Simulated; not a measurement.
Given:

LaN (rock salt), conventional cell a = 5.310 Å, b = 5.310 Å, c = 5.310 Å, α = 90.00°, β = 90.00°, γ = 90.00°. The calculation uses the primitive cell of 2 atoms, to which meshes and values per cell refer.

Equation-of-state scan: isotropic scaling of the cell above, V₀ being its volume. Symmetry pins the atoms to their sites.

These are PBE (plane waves to 420 eV, PAW, scalar-relativistic) values and carry that method's errors. k mesh 15×15×15 (Γ-centred), Fermi-Dirac smearing 0.05 eV. E stands for the smeared free energy. Stress and pressure are positive under compression. At this level the bands of LaN touch or barely overlap. LaN is run without spin polarisation. LaN was relaxed with its symmetry unable to fall. The relaxation of LaN began in P3_121 and ended in this group. The zero of ΔE is the relaxed starting cell.

The scan covers V/V₀ from 0.940 to 1.060 in 11 points.

What is the fitted pressure derivative B₀′?

3.9.

What bulk modulus B₀ follows from a third-order Birch-Murnaghan fit?

122 GPa.

(A scan under strain: stresses follow from slopes of the energy per volume, elastic moduli from its curvatures.)
